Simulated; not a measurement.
MgTe (zinc blende, F-43m) at seven volumes, PBEsol (plane waves, PAW), scaled uniformly. One row is withheld.

```tsv
V (Å³/atom)	P (GPa)	gap on the k-mesh (eV)
30.367	4.15	2.56
31.368	2.54	2.62
32.369	1.17	2.48
33.370	0.00	2.35
34.371	-1.01	2.22
35.372	-1.87	2.10
36.373	?	?
```

**Question.** Fit the shown pressures and predict the withheld one.

**Answer.** P = (3/2)B₀(x^(7/2) − x^(5/2))[1 + (3/4)(B′ − 4)(x − 1)] with x = (V₀/V)^(2/3). Least squares on the six rows gives V₀ = 33.367 Å³/atom, B₀ = 36.2 GPa, B′ = 4.17. At V = 36.373, x = 0.9441 and P = -2.61 GPa. The run itself gave -2.61 GPa.

**Question.** Do the same for the gap.

**Answer.** A parabola in y = ln(V/V₀) gives E_g = 2.38 + (-4.1)y + (-19)y² eV; at y = 0.0863 that is 1.89 eV. The run gave 1.99 eV, so one smooth curve does not hold; the edges may move to other bands or points.

The PBEsol relaxation kept the symmetry of its start. Scalar-relativistic: spin–orbit coupling is off unless named, which matters more the heavier the elements.

Potentials: the later of the program's two PAW sets.
